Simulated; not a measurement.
# Is this Ge3Pd stable against decomposition?

Computed with DFT PBE, scalar-relativistic, plane waves, PAW. All cells share a 420 eV cutoff and Γ-centred k meshes spaced at most about 0.3 Å⁻¹ (about 0.25 or finer for metals, 2π included). No spin polarisation.

Energies over the elements count from the elements' standard structures at the same level, with no fitted energy shifts.

Temperature and zero-point effects are left out.

The competitors are the elements and 5 reference phases of this chemical system (from databases or known types: Ge8Pd21, GePd, GePd2, GePd3, GePd5), relaxed at the same level; other known phases may be missing.

The candidate was reached from: random cell.

```cif
data_structure
_symmetry_space_group_name_H-M 'P4/mmm'
_symmetry_Int_Tables_number 123
_cell_length_a 3.7428
_cell_length_b 3.7428
_cell_length_c 5.2924
_cell_angle_alpha 90.000
_cell_angle_beta 90.000
_cell_angle_gamma 90.000
_cell_volume 74.14
loop_
_atom_site_label
_atom_site_type_symbol
_atom_site_symmetry_multiplicity
_atom_site_Wyckoff_symbol
_atom_site_fract_x
_atom_site_fract_y
_atom_site_fract_z
_atom_site_occupancy
Ge1 Ge 1 b 0.00000 0.00000 0.50000 1
Ge2 Ge 1 c 0.50000 0.50000 0.00000 1
Ge3 Ge 1 d 0.50000 0.50000 0.50000 1
Pd1 Pd 1 a 0.00000 0.00000 0.00000 1
```

Q: Is it stable, and against what?

A: Not stable. Its formation energy is 0.045 eV/atom. The lowest competing mixture at this composition is this:

```json
{"phase": "Ge", "space group": "-", "source": "element", "share of atoms": "0.5000", "ΔE_f (eV/atom)": "-0.0032"}
{"phase": "GePd", "space group": "Pnma (No. 62)", "source": "Materials Project", "share of atoms": "0.5000", "ΔE_f (eV/atom)": "-0.456"}
```

The lowest database cell of Ge (-0.0032) lies slightly below the reference, hence the non-zero entry.

The mixture lies at -0.230 eV/atom, and the candidate lies 0.28 eV/atom above it (0.27 eV/atom from unrounded values). The candidate matches no cell in the subsets of the Crystallography Open Database and the Materials Project at hand. The margin is far too high for a likely synthesis.
